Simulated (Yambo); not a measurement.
```
WSe2
1.0
    3.28369     0.00000     0.00000
   -1.64184     2.84376     0.00000
    0.00000     0.00000    29.40000
Se W
4 2
Direct
  0.33333   0.66667   0.83395
  0.33333   0.66667   0.94856
  0.66667   0.33333   0.05144
  0.66667   0.33333   0.16605
  0.66667   0.33333   0.89127
  0.33333   0.66667   0.10873
```

Response from Yambo on PBE (stringent potentials; pw.x of Quantum ESPRESSO, ONCV potentials, no spin-orbit coupling) bands: 12×12×1 mesh, 113 bands, 2 Ry local-field block, 0.2 eV broadening.

Question: Give the static in-plane polarisability without and with local fields.

Answer: 
```csv
field along,"α(0), independent particles (Å)","α(0), RPA with local fields (Å)",screening length 2πα (Å)
x,15.2,14.5,91.3
```
Electronic (clamped-ion) response only. Spin-orbit coupling, left out here, changes gap and response of such heavy elements. Convergence of the RPA response with its 12×12×1 mesh was not tested.

Geometry relaxed with PBE+D3(BJ).
